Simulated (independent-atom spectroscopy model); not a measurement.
## Photoelectron survey of CsVO₃

Material: CsVO₃, density 3.974 g/cm³ (from a DFT-relaxed cell). Simulated without chemical shifts from Dirac-Slater cross sections, dipole angular factors and TPP-2M paths; analyser transmission is flat. The TPP-2M gap parameter is set to 0, which shortens the paths if the solid is an insulator. At this photon energy non-dipole terms are ignored and TPP-2M is extrapolated. Listed are full shells bound by more than 14 eV, with kinetic energy above 150 eV and area above 1 % of the strongest (a doublet is listed only if both partners pass the cuts on binding and kinetic energy, and then whole if its stronger partner passes 1 %); Auger lines and the 2s levels of N, O and F are left out, and shallow levels are bands in real solids.

Conditions: photon energy 5414.7 eV, 60° between source and analyser.

```tsv
binding energy (eV)	assignment	relative intensity
22.7	Cs 5s	2.4
37.2	V 3p	2.8
66.3	V 3s	4.5
77.5	Cs 4d5/2	9.5
79.8	Cs 4d3/2	6.9
161.3	Cs 4p3/2	22.9
172.4	Cs 4p1/2	12.8
232.3	Cs 4s	14.1
512.1	V 2p3/2	14.1
519.8	V 2p1/2	7.4
532.0	O 1s	27.4
626.7	V 2s	29.6
726.6	Cs 3d5/2	50.9
740.5	Cs 3d3/2	36.7
1003.0	Cs 3p3/2	100.0
1071.0	Cs 3p1/2	54.6
1211.0	Cs 3s	51.4
```

Q: How do the shares of the listed intensity compare with the atomic fractions?

A: Cs: 80.8 % of the intensity, 20.0 % of the atoms; V: 13.1 % of the intensity, 20.0 % of the atoms; O: 6.1 % of the intensity, 60.0 % of the atoms. Subshell cross sections and mean free paths differ from peak to peak.
